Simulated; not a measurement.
One crystal and one scan (energy over volume and axial ratio) at two levels, PBE-D3(BJ) (plane waves to 420 eV, PAW, scalar-relativistic) and r2SCAN+rVV10 (plane waves to 500 eV, PAW, scalar-relativistic), each from its own relaxed cell and on its own mesh. The cell shown is that of PBE-D3(BJ).

TaS2 (CdI2 type)

```xyz
3
Lattice="3.3294 0.0000 0.0000 -1.6647 2.8833 0.0000 0.0000 0.0000 5.7862" Properties=species:S:1:pos:R:3 pbc="T T T"
Ta     0.0000     0.0000     0.0000
S      0.0000     1.9222     1.5443
S      1.6647     0.9611     4.2418
```

Two coordinates are scanned: the volume, and the ratio of the stretch along z (the conventional c axis) to the stretch across it. Atoms keep their fractional coordinates.

The energy includes the smearing's −TS. Spin-orbit coupling is left out, though Ta is heavy. TaS2 is run without spin polarisation. TaS2 was relaxed with its symmetry unable to fall. The PAW data are the program's earlier set. As the atoms are clamped, bonds stretch with the cell, which overstates energies and stresses. With partly filled bands, the response to shear is sensitive to the k mesh, so small differences along c/a are uncertain. Percentages come from the unrounded values. Both scans cover V/V₀ from 0.960 to 1.040 and (c/a)/(c/a)₀ from 0.960 to 1.040.

Results of PBE-D3(BJ):

| Property | Value |
|---|---|
| Lattice constant a (Å) | 3.329 |
| Lattice constant c (Å) | 5.786 |
| Relaxed volume (Å³/atom) | 18.52 |
| Modulus against c/a change at fixed volume, (3/4V)·∂²E/∂(ln c/a)² (fit, atoms clamped) (GPa) | 62 |

### Question
What does r2SCAN+rVV10 give for the same quantities?

### Answer
| quantity | r2SCAN+rVV10 | PBE-D3(BJ) − r2SCAN+rVV10 |
|---|---|---|
| Lattice constant a (Å) | 3.367 | -0.038 (-1.1 %) |
| Lattice constant c (Å) | 5.955 | -0.169 (-2.8 %) |
| Relaxed volume (Å³/atom) | 19.49 | -0.97 (-5.0 %) |
| Modulus against c/a change at fixed volume, (3/4V)·∂²E/∂(ln c/a)² (fit, atoms clamped) (GPa) | 58 | +4 (+6 %) |

PBE-D3(BJ) gives the higher value for: modulus against c/a change at fixed volume. PBE-D3(BJ) gives the lower value for: lattice constant a; lattice constant c; relaxed volume.

(A scan under strain: stresses follow from slopes of the energy per volume, elastic moduli from its curvatures.)
